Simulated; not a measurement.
The relaxed structure here is a generated cell of TiC: the first start was made by placing the elements on the sites of a structure type, and the end was not matched to a known phase here, so it may be hypothetical. Known forms of TiC include space group No. 225.

The end point of a relaxation of TiC. All values below come from PBE (plane waves to 420 eV, PAW, scalar-relativistic).

```xyz
8
Lattice="2.7367 -5.0106 0.0000 2.7367 5.0106 0.0000 0.0000 0.0000 3.1335" Properties=species:S:1:pos:R:3 pbc="T T T"
Ti     1.3683     2.5053     1.5668
Ti     1.3683    -2.5053     1.5668
Ti     1.3577     0.0000     0.0000
Ti     4.1156     0.0000     0.0000
C      2.7367    -4.2619     1.5668
C      2.7367     1.5985     0.0000
C      2.7367    -1.5985     0.0000
C      2.7367     4.2619     1.5668
```

**Question.** Find the space group and the Wyckoff positions (tolerance 0.01 Å).

**Answer.** Space group Cmmm (No. 65); a = 5.4733 Å, b = 10.0212 Å, c = 3.1335 Å, α = β = γ = 90.00°

```tsv
atom	site	symmetry	x	y	z
Ti	4f	..2/m	0.2500	0.2500	0.5000
Ti	4g	2mm	0.2481	0.0000	0.0000
C	4j	m2m	0.5000	0.4253	0.5000
C	4i	m2m	0.0000	0.3405	0.0000
```

**Question.** Give the shortest distances between elements (the closest pairs, up to four, under 3.6 Å).

**Answer.** C–C 1.50 Å; C–Ti 2.11 Å; Ti–Ti 2.72 Å.

```yaml
volume_per_atom: 10.74 Å³
band_gap: no gap (metallic)
Density of states at the Fermi level: about 0.31 states/eV/atom (0.05 eV Fermi–Dirac broadening, 10×10×15 k-mesh)
```

The run was done without spin polarisation, so magnetic order was not tested.

The run could not lose the symmetry of its start: the end is stationary, and may be a saddle point rather than a minimum.

It was reached from a disturbed copy of a Pmma (No. 51) cell, against which it lies -0.47 eV/atom.
